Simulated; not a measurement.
ZnO:
Space group Pm-3n (No. 223); a = b = c = 5.580 Å, α = β = γ = 90.00°

| atom | site | symmetry | x | y | z |
|---|---|---|---|---|---|
| Zn | 6c | -4m.2 | 0.0000 | 0.5000 | 0.2500 |
| O | 6d | -4m.2 | 0.0000 | 0.2500 | 0.5000 |

This is the r²SCAN-relaxed structure.

Q: All from r²SCAN in a plane-wave PAW code, unless another level is named. Predict the Bader charges.

A: Zn +1.29, O -1.29 e.

The start of the workflow was typed in or built on a structure type; neither database checked (COD, Materials Project) lists it. It is not the phase usual at ambient conditions (space group No. 186). The cell was relaxed with r²SCAN under the symmetry of its start; whether a distortion lowers the energy is not shown.

Potentials: the later of the program's two PAW sets.
